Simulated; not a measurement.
With plane-wave PAW LDA, SnSeS in the trigonal phase (P3m1; Sn on 1b, Se on 1a, S on 1c) relaxes to a = 3.716 Å, c = 5.798 Å. Sn has 6 nearest neighbours from 2.59 Å (octahedral); Se has 3 nearest neighbours from 2.67 Å (trigonal pyramidal); S has 3 nearest neighbours from 2.59 Å (trigonal pyramidal). Against the elements it lies at -0.36 eV/atom, with no fitted shifts.

It is gapped at this level: 0.56 eV (indirect). Electrons at the band edge weigh 0.19, 0.26, 0.66 mₑ (principal values). The hole mass is 0.24, 1.7, 2.2 mₑ (principal values).

An equation-of-state fit gives a bulk modulus of 28.9 GPa. Without the LO–TO term the highest mode at Γ lies at 308 cm⁻¹.

The first step of the workflow began from a Materials Project structure, measured or hypothetical; the Crystallography Open Database copy checked does not list it. With Se and S taken as one species the cell has the higher symmetry P-3m1, so it may be an ordered model of a mixed-site phase. Its standing as an ambient phase is unchecked. Symmetry was held in the LDA relaxation; its stability against distortions is not shown here. A crystal of weakly bound layers computed without a dispersion correction: the cell and the soft elastic constants depend strongly on that. The references are the lowest solids computed at this level, not always the standard phases. Scalar-relativistic: spin–orbit coupling is off unless named, which matters more the heavier the elements.

Potentials: the later of the program's two PAW sets.
